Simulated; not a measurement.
**Question.** Volume from LDA minus that from r²SCAN (% of the latter), each on its own relaxed cell (plane waves, PAW; no spin–orbit coupling, no Hubbard U), over 20 phases of the class «crystals with elements from indium on»: what sign and size do you expect?

**Answer.** Median -4.3 %; eight in ten lie between -7.4 and -3.1 %, and 0 % are above zero.

Some cases that may be named, with their rank among the 20 from the lowest: BeSnN2, R-3m (Be on 3a, Sn on 3b, N on 6c) -23.9 % (rank 1, but not like for like: the cells relaxed to different structures, with Be bonded to six N with LDA and to two N in a line with r²SCAN); Sb, A7 (α-As type) -7.6 % (rank 2); BaTiO3, cubic perovskite -4.4 % (rank 10); Sn, diamond -4.2 % (rank 11); HfO2, rutile -3.1 % (rank 19); WC, rock salt -2.9 % (rank 20).

The phases are those computed here (of each formula those with measured values and the lowest at some level), not a balanced benchmark, and neither functional is the truth. Pairs that end in unlike spin orders or at c/a ratios over 6 % apart (30 % for weakly bound crystals), magnets with 4f shells, solids of gases and phases set aside for tests are left out.

Typed or built starts, not in the databases checked: BeSnN2, R-3m (Be on 3a, Sn on 3b, N on 6c); BeSnN2, R-3m (Sn on 3b, Be on 3a, N on 6c). Not the usual ambient phase: BaTiO3, cubic perovskite; Sn, diamond; HfO2, rutile; WC, rock salt. Unstable at this level: BeSnN2, R-3m (Be on 3a, Sn on 3b, N on 6c) with LDA; BaTiO3, cubic perovskite with LDA; BaTiO3, cubic perovskite with r²SCAN. All cells were relaxed under the symmetry of their starts (and spin orders); stability against distortions was not tested throughout. Named crystals with no word on spin ran without spin polarisation. Scalar-relativistic: spin–orbit coupling is off unless named, which matters more the heavier the elements.

Potentials: the earlier of the program's two PAW sets. The files were generated under PBE; for other functionals the program regenerates the frozen cores, and for LDA and PBEsol the local potential too.

The program is a plane-wave DFT code.
